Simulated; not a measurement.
Bi2BrClO4, settings compared

The command:

```bash
dft run input.yaml --threads 1 --pin off --max-ram 2560MiB --backend cpu --events-out ev --progress --plain --runs-dir out
```

Input:

```yaml
crystal:
  lattice:
    - [3.916844, 0.0, 0.0]
    - [0.0, 3.916844, 0.0]
    - [0.0, 0.0, 9.051577]
  atoms:
    - { symbol: Br, position: [0.0, 0.0, 0.0] }
    - { symbol: O, position: [0.5, 0.0, 0.848] }
    - { symbol: O, position: [0.0, 0.5, 0.848] }
    - { symbol: O, position: [0.5, 0.0, 0.152] }
    - { symbol: O, position: [0.0, 0.5, 0.152] }
    - { symbol: Bi, position: [0.5, 0.5, 0.7196] }
    - { symbol: Bi, position: [0.5, 0.5, 0.2804] }
    - { symbol: Cl, position: [0.0, 0.0, 0.5] }
  symmetry: { tolerance: 0.0003 }
kpoints:
  mp_grid: { grid: [5, 5, 2], shift: [0, 0, 0] }
magnetization:
  spin_polarized: false
scf:
  occupations: { method: fermi_dirac, width: 0.1144 }
hamiltonian:
  pseudopotentials: { kind: paw }
  xc: pbe
basis:
  ecutwfc: 420
output:
  forces: true
  stress: true
  eigenvalues: true
  write_density: true
  write_potential: true
  elf: true
  volumetric_format: npy
relax:
  max_steps: 40
  cell: {}
```

Origin of the cell: a known structure type with other elements, at an estimated volume, so it need not be a known compound.

Output of this run (shortened):

```
Pseudopotentials: kind: paw
Pseudopotential: Br, paw, valence charge 7, recommended cutoff 420 eV (normal), Br.paw
Pseudopotential: O, paw, valence charge 6, recommended cutoff 420 eV (normal), O.paw
Pseudopotential: Bi, paw, valence charge 15, recommended cutoff 420 eV (normal), Bi.paw
Pseudopotential: Cl, paw, valence charge 7, recommended cutoff 420 eV (normal), Cl.paw
Functional definition: PBE
  exchange = pbe_x(kappa = kappa, mu = beta*pi^2/3)
  correlation = pbe_c(beta = beta)
Crystal: 8 atoms, lattice volume = 138.866 Å³
Basis set: ecut = 420 eV, 2727 PW (Γ), exchange–correlation on 54×54×128 points (8 copies of the dense FFT grid, shifted against one another)
Bands: 42, of which v1, the nominal top of the filled ones, is band 34 counted from 1 (33 counted from 0)
Symmetry: 16 space group operations
[… 10 lines left out …]
Initial density: superposition of atomic densities (neutral atoms: chi_scale 0, normalization atom), corrected by the library's trained network
Functional: x = pbe(κ = 0.804, μ = 0.219515), c = pbe(β = 0.066725)
SCF iter   1: F=—  HF=-30918.627100 eV  Δρ=4.42e-3  dr2=1.19e-1
SCF iter   2: F=—  HF=-30918.612499 eV  Δρ=4.21e-3  dr2=4.17e-2  defer=6
SCF iter   3: F=—  HF=-30918.605805 eV  Δρ=1.84e-3  dr2=1.27e-2  defer=6
SCF iter   4: F=—  HF=-30918.604172 eV  Δρ=1.17e-3  dr2=3.76e-3  defer=4
SCF iter   5: F=—  HF=-30918.603372 eV  Δρ=4.20e-4  dr2=4.35e-4  defer=4
SCF iter   6: F=—  HF=-30918.603295 eV  Δρ=8.89e-5  dr2=1.13e-5  defer=4
SCF iter   7: F=—  HF=-30918.603335 eV  Δρ=1.59e-5  dr2=2.50e-7  defer=2
SCF iter   8: F=-30918.603335 eV  HF=-30918.603335 eV  Δρ=4.20e-6  dr2=2.14e-8
relax step   1: F+E_penalty+E_count = -30918.603335 eV  Δ(F+E_penalty+E_count) = +0.000e0 eV  max|allowed force component| = 6.566e-1 eV/Å  Δτ_max = 0.0000 Å  P = +0.700 GPa  Ω = 138.866 Å³ […]
relax step   2: F+E_penalty+E_count = -30918.663469 eV  Δ(F+E_penalty+E_count) = -6.013e-2 eV  max|allowed force component| = 3.848e-1 eV/Å  Δτ_max = 0.0602 Å  P = +0.623 GPa  Ω = 142.902 Å³ […]
relax step   3: F+E_penalty+E_count = -30918.678450 eV  Δ(F+E_penalty+E_count) = -1.498e-2 eV  max|allowed force component| = 1.103e-1 eV/Å  Δτ_max = 0.0551 Å  P = -0.394 GPa  Ω = 143.067 Å³ […]
relax step   4: F+E_penalty+E_count = -30918.680770 eV  Δ(F+E_penalty+E_count) = -2.320e-3 eV  max|allowed force component| = 3.922e-3 eV/Å  Δτ_max = 0.0136 Å  P = -0.013 GPa  Ω = 142.831 Å³ […]
relax step   5: F+E_penalty+E_count = -30918.691459 eV  Δ(F+E_penalty+E_count) = -1.069e-2 eV  max|allowed force component| = 3.258e-3 eV/Å  Δτ_max = 0.0000 Å  P = +0.113 GPa  Ω = 142.831 Å³  stress off target by 1.77e-1 GPa […]
relax step   6: F+E_penalty+E_count = -30918.691007 eV  Δ(F+E_penalty+E_count) = +4.521e-4 eV  max|allowed force component| = 2.361e-3 eV/Å  Δτ_max = 0.0029 Å  P = +0.037 GPa  Ω = 143.116 Å³ […]
relax step   7: F+E_penalty+E_count = -30918.691661 eV  Δ(F+E_penalty+E_count) = -6.541e-4 eV  max|allowed force component| = 2.380e-3 eV/Å  Δτ_max = 0.0000 Å  P = +0.040 GPa  Ω = 143.116 Å³  stress off target by 5.75e-2 GPa […]
relax step   8: F+E_penalty+E_count = -30918.691396 eV  Δ(F+E_penalty+E_count) = +2.652e-4 eV  max|allowed force component| = 1.224e-3 eV/Å  Δτ_max = 0.0013 Å  P = -0.002 GPa  Ω = 143.243 Å³ […]
relax step   9: F+E_penalty+E_count = -30918.691620 eV  Δ(F+E_penalty+E_count) = -2.242e-4 eV  max|allowed force component| = 1.267e-3 eV/Å  Δτ_max = 0.0000 Å  P = -0.001 GPa  Ω = 143.243 Å³  stress off target by 3.69e-3 GPa […]
SCF 9 converged in 5 iterations: F = -30918.691620 eV  dr2 = 3.60e-11
basis re-selected at this cell: Δ(F+E_penalty+E_count) = -2.242e-4 eV, ΔP = +0.001 GPa vs the last step (what re-selecting the basis moved, of the pressure what is left beyond the Pulay corre […]
SCF converged after 5 iterations
Free energy (F): -30918.691620 eV
Harris-Foulkes:  -30918.691620 eV  (|F-HF|=5.46e-11)
Internal energy: -30918.481668 eV  (E = F + TS)
E sigma→0 (E₀):  -30918.586644 eV
Entropy (-TS):   -0.209952 eV (-26.244 meV/atom)
Fermi energy:    7.638180 eV
--- Per-component energies (eV) ---
  E_band       = -277.924190
  E_kinetic    = 1581.809023
  E_local      = -5267.679886  (includes V_loc(G=0)·N_el)
  E_nonlocal   = 1419.904550
  E_hartree    = 1796.977368
  E_xc         = -962.650225
  E_vxc        = -881.998001  (∫ρ·V_xc dr)
  E_paw        = -24863.994033  (= ΣΔE_a)
  E_vpaw       = -723.923376  (= ΣTr[D̂ρ^β])
  E_aug_tail   = 0.008609  (compensation charges beyond the density's cutoff)
  E_ewald      = -4622.857073
  E_smearing   = -0.209952  (= −TS)
  Σ components = -30918.691620   (vs F -30918.691620, Δ=0.00e0)
--- Forces (eV/Å), atoms counted from 1 ---
  atom   1  Br     0.000000     0.000000     0.000000
  atom   2  O     -0.000000     0.000000    -0.000625
  atom   3  O      0.000000     0.000000    -0.000625
  atom   4  O     -0.000000     0.000000     0.000625
  atom   5  O      0.000000     0.000000     0.000625
  atom   6  Bi    -0.000000     0.000000     0.001267
  atom   7  Bi    -0.000000     0.000000    -0.001267
  atom   8  Cl     0.000000     0.000000     0.000000
  max |Σ_I F_I| component: 1.67e-16 eV/Å
--- Stress (GPa, compression-positive) ---
       -0.003358       0.000000       0.000000
        0.000000      -0.003358       0.000000
        0.000000       0.000000       0.003687
  P = ⅓ Tr σ = -0.0010 GPa (-0.010 kbar)
--- Relaxed structure (6 steps of the walk, 6 accepted, 3 SCFs on fresh bases) ---
  F+E_penalty+E_count = -30918.691620 eV   max|allowed force component| = 1.267e-3 eV/Å   (the final SCF, on the basis selected at the relaxed cell)
  cell:  # Å, volume = 143.2426 Å³
    - [3.937561, 0.0, 0.0]
    - [0.0, 3.937561, 0.0]
    - [0.0, 0.0, 9.238848]
  atoms:
    - { symbol: Br, position: [0.0, 0.0, -2.156e-19] }
    - { symbol: O, position: [0.5, 0.0, 0.840978] }
    - { symbol: O, position: [0.0, 0.5, 0.840978] }
    - { symbol: O, position: [0.5, 0.0, 0.159022] }
    - { symbol: O, position: [0.0, 0.5, 0.159022] }
    - { symbol: Bi, position: [0.5, 0.5, 0.722129] }
    - { symbol: Bi, position: [0.5, 0.5, 0.277871] }
    - { symbol: Cl, position: [0.0, 0.0, 0.500000] }
```

The same input was run again with these changes:

1. `scf.mixing.preconditioner` default → ldos
2. `scf.mixing.preconditioner` default → kerker
3. `basis.ecutwfc` 420 → "250 eV"
4. `accuracy` default → [1, 2]; `scf.max_iter` default → 60

```json
{"run": "base", "end": "converged", "SCF iterations": "64", "volume (Å³/atom)": "17.91", "max force component (eV/Å)": "0.001", "moment (μB)": "–", "ΔE(σ→0) (meV/atom)": "0"}
{"run": "1", "end": "converged", "SCF iterations": "64", "volume (Å³/atom)": "17.91", "max force component (eV/Å)": "0.001", "moment (μB)": "–", "ΔE(σ→0) (meV/atom)": "0.00"}
{"run": "2", "end": "converged", "SCF iterations": "68", "volume (Å³/atom)": "17.91", "max force component (eV/Å)": "0.001", "moment (μB)": "–", "ΔE(σ→0) (meV/atom)": "0.00"}
{"run": "3", "end": "converged", "SCF iterations": "200", "volume (Å³/atom)": "17.42", "max force component (eV/Å)": "0.001", "moment (μB)": "–", "ΔE(σ→0) (meV/atom)": "1158.80"}
{"run": "4", "end": "input refused", "SCF iterations": "0", "volume (Å³/atom)": "–", "max force component (eV/Å)": "–", "moment (μB)": "–", "ΔE(σ→0) (meV/atom)": "–"}
```

Energies are compared only where functional, datasets, charge and starting cell are the same.


Not properties of the system: run 3 (too coarse or loose: `basis.ecutwfc` = "250 eV").

Caveats of the base run: no spin, though holes on the anions or broken bonds may carry moments; no spin-orbit coupling, though heavy elements are present; the k mesh is coarse if the cell is a metal; the relaxation held the start's symmetry, so the end may be a saddle point.

Run 3: the cutoff lies below the datasets' advice.

The base run took 47 s on 1 thread of Arm Neoverse V2 (shared host), peak memory 0.42 GiB, from the program's own first density.
